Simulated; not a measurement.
NaNbO$_{3}$:
```
NaNbO3
1.0
    3.97618     0.00000     0.00000
    0.00000     3.97618     0.00000
    0.00000     0.00000     3.97618
Na Nb O
1 1 3
Cartesian
  0.00000   0.00000   0.00000
  1.98809   1.98809   1.98809
  0.00000   1.98809   1.98809
  1.98809   1.98809   0.00000
  1.98809   0.00000   1.98809
```

x, y and z are the axes in which the lattice vectors are written.

### Question
Give the high-frequency dielectric tensor and the Born effective charge tensors of the independent atoms from DFPT, plane-wave PAW PBE.

### Answer

ε∞:
```
6.13  0.00  0.00
0.00  6.13  0.00
0.00  0.00  6.13
```
Z* of atom 1 (Na), rows: field, columns: displacement, in e:
```
1.13  0.00  0.00
0.00  1.13  0.00
0.00  0.00  1.13
```
Z* of atom 2 (Nb), rows: field, columns: displacement, in e:
```
9.52  0.00  0.00
0.00  9.52  0.00
0.00  0.00  9.52
```
Z* of atom 3 (O), rows: field, columns: displacement, in e:
```
-7.33   0.00   0.00
 0.00  -1.66   0.00
 0.00   0.00  -1.66
```

Static charges for comparison (Bader): Na1 +0.90, Nb2 +2.78, O3 -1.23 e. Born charges measure polarisation by displacement and can exceed these by far.

Space group Pm-3m (cubic perovskite). This is a known high-temperature phase of the composition, computed here at zero pressure and temperature. The cell was relaxed with PBE under the symmetry of its start. At this level the phase is dynamically unstable (imaginary phonons). No spin polarisation was allowed. Scalar-relativistic: spin–orbit coupling is off unless named, which matters more the heavier the elements.

Potentials: the later of the program's two PAW sets.
